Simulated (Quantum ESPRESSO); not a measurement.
Field gradients of ScOF from PBE PAW (JTH datasets; density from pw.x of a modified build of Quantum ESPRESSO, gradients reconstructed from it by a script). The input of pw.x:

```
&CONTROL
  calculation = 'scf'
  prefix = 'x'
  pseudo_dir = './pseudo'
  outdir = './out'
  tprnfor = .true.
/
&SYSTEM
  ibrav = 0
  nat = 12
  ntyp = 3
  ecutwfc = 45
  ecutrho = 180
  occupations = 'fixed'
  nbnd = 52
/
&ELECTRONS
  conv_thr = 1e-11
/
ATOMIC_SPECIES
Sc 44.956 Sc.GGA_PBE-JTH.UPF
O 15.999 O.GGA_PBE-JTH.UPF
F 18.998 F.GGA_PBE-JTH.UPF
CELL_PARAMETERS angstrom
    5.284350000000     0.000000000000     0.000000000000
    0.000000000000     4.882970000000     0.000000000000
   -0.128185000000     0.000000000000     5.743180000000
ATOMIC_POSITIONS crystal
Sc     0.780960000000     0.509730000000     0.670740000000
Sc     0.219040000000     0.490270000000     0.329260000000
Sc     0.219040000000     0.009730000000     0.829260000000
Sc     0.780960000000     0.990270000000     0.170740000000
O      0.081800000000     0.274490000000     0.600240000000
O      0.918200000000     0.725510000000     0.399760000000
O      0.918200000000     0.774490000000     0.899760000000
O      0.081800000000     0.225510000000     0.100240000000
F      0.425430000000     0.774360000000     0.115080000000
F      0.574570000000     0.225640000000     0.884920000000
F      0.574570000000     0.274360000000     0.384920000000
F      0.425430000000     0.725640000000     0.615080000000
K_POINTS automatic
4 5 4 0 0 0
```
Geometry: a computed entry of the Materials Project; it was not checked against measured cells. It is ScOF in P2₁/c; whether this form has been observed was not checked. Stability against distortions was not tested. Forces on the atoms reach 0.12 eV/Å at this level. The run has no spin polarisation.

Vzz is the sum of three terms, each taken along its main axis: the smooth valence density, the ions (nucleus and frozen core) with the augmentation charges of all other spheres, and the all-electron minus smooth density in the atom's own sphere. The split hangs on the datasets.  Cores are frozen. Against all-electron runs on small test molecules, this scheme's |Vzz| missed by −11 % on Sc, −2 to +6 % on O, −6 to +4 % (−29 % in KF) on F.

```json
[
 {"site": "Sc (atoms 1, 2, 3, 4)", "smooth valence density": "0.042", "ions and other spheres": "-0.042", "own sphere": "…", "Vzz (a.u.)": "…"},
 {"site": "O (atoms 5, 6, 7, 8)", "smooth valence density": "0.249", "ions and other spheres": "-0.283", "own sphere": "…", "Vzz (a.u.)": "…"},
 {"site": "F (atoms 9, 10, 11, 12)", "smooth valence density": "0.171", "ions and other spheres": "-0.252", "own sphere": "…", "Vzz (a.u.)": "…"}
]
```

### Question
What belongs in the gaps?

### Answer

- Sc (atoms 1, 2, 3, 4), own sphere: 0.202
- Sc (atoms 1, 2, 3, 4), Vzz (a.u.): 0.202
- O (atoms 5, 6, 7, 8), own sphere: -0.069
- O (atoms 5, 6, 7, 8), Vzz (a.u.): -0.103
- F (atoms 9, 10, 11, 12), own sphere: -0.368
- F (atoms 9, 10, 11, 12), Vzz (a.u.): -0.449
